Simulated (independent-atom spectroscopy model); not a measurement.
Microprobe k-ratios of MgCrO₄

Material: MgCrO₄, density 3.296 g/cm³ (from a cell in the Crystallography Open Database). Simulated microprobe data: single-scattering Monte Carlo (8000 tracks, Dirac elastic cross sections, Joy-Luo stopping), k-ratios against notional pure-element standards, absorption on the way out, no fluorescence or Coster-Kronig feeding. H to Be give no line. Absorption of lines under 1 keV comes from tables that are poor there, so their k-ratios are uncertain by tens of per cent; lines near an edge of the matrix are ill-defined too.

Beam 20 keV at normal incidence, take-off angle 52.5°.

```
 line  mass share (%)  k-ratio  k / mass fraction  escaping fraction  mean depth (nm)
Mg Kα            17.3   0.0851               0.49               0.40              960
Cr Kα            37.1    0.328               0.89               0.98              780
 O Kα            45.6    0.357               0.78               0.42             1000
```

Run: 0.79 s of CPU time on 1 thread of Intel(R) Xeon(R) Processor @ 2.60GHz (shared host), peak memory 0.87 GiB. The time includes the standards where they had not yet been cached.
